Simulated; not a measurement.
TaAgO₃ (space group R-3c)

```
TaAgO3
1.0
    2.70645     1.56257     4.57259
   -2.70645     1.56257     4.57259
    0.00000    -3.12514     4.57259
Ta O Ag
2 6 2
Direct
  0.50000   0.50000   0.50000
  0.00000   0.00000   0.00000
  0.32457   0.17543   0.75000
  0.75000   0.32457   0.17543
  0.17543   0.75000   0.32457
  0.25000   0.67543   0.82457
  0.67543   0.82457   0.25000
  0.82457   0.25000   0.67543
  0.75000   0.75000   0.75000
  0.25000   0.25000   0.25000
```

The slice is a (-1 1 0 4) plane (indices of the conventional cell) through the point (0.750, 0.325, 0.175) (fractional), spanned by u = [1 0 -1] and v = [1 -1 1] in vectors of this cell: u (5.41 Å) and v (7.74 Å, at 90° to u). It covers one period; positions are fractions (u, v).

All values below come from LDA (plane waves to 420 eV, PAW, scalar-relativistic). k mesh 8×8×8. Near the nuclei the fields are pseudised (PAW); where an atom keeps semicore shells as valence, they peak there. Spin-orbit coupling is left out, though Ta is heavy. TaAgO3 is run without spin polarisation. TaAgO3 was relaxed with its symmetry unable to fall. The relaxation of TaAgO3 began in R3c and ended in this group.

**Question.** Sketch the electrostatic potential energy of an electron, from the cell's mean on this plane as a map.

**Answer.** 
```
|xxxxxx556677778888776655443311223344xxxx|
|xxxxxx667777778899998888665544556666xxxx|
|6677667766667788999999998877777777888877|
|9988776655556677999999999988888888999999|
|9988665544446677889999999988888899999999|
|9988665544445577889999999999888899999999|
|9988775555556677999999999988888899999999|
|9999886666667788999999998877777788999999|
|8899887777778888999999887766666677667777|
|xx77888877778888999988775544334444xxxxxx|
|xx66888877777777666666664411001111xxxxxx|
|xxxx7777777766xxxxxxxx3322000000xxxxxxxx|
|xx6677777766xxxxxxxxxxxx1100000000xxxxxx|
|557777776655xxxxxxxxxxxx220000001122xxxx|
|888888777766xxxxxxxxxxxx4433112233556677|
|99888877777766xxxxxxxx666655445566778899|
|9988777766667766667777888877777777889999|
|9988776655556688889999999988888888999999|
|9988665544446677999999999999888899999999|
|9988665544445577889999999999888899999999|
|9988775555556677999999999988888888999999|
|9988776666667788999999998888777788889999|
|9999887777778888887777777766666666889999|
|999988887777888877xxxxxx4444333355668888|
|6677777777778877xxxxxxxxxx00001122556666|
|xxxxxx6677777766xxxxxxxxxx0000001133xxxx|
|xxxxxx5566777777xxxxxxxxxx0000000022xxxx|
|xxxxxx446677777766xxxxxx110000001122xxxx|
```
Scale: ten equal steps from 2.00 (start of '0') to 10.74 (end of '9'), in the order '0123456789'. Values: electrostatic potential energy of an electron, from the cell's mean, in eV. The map has 20 points along u (two characters each, u = 0 at the left) and 28 along v (v = 0 in the bottom row). Points within 0.8 Å of a nucleus are blanked (x), as the pseudised field means little there. Values under 2 eV are set to 2. The zero, the cell's mean, hangs on the PAW cores.
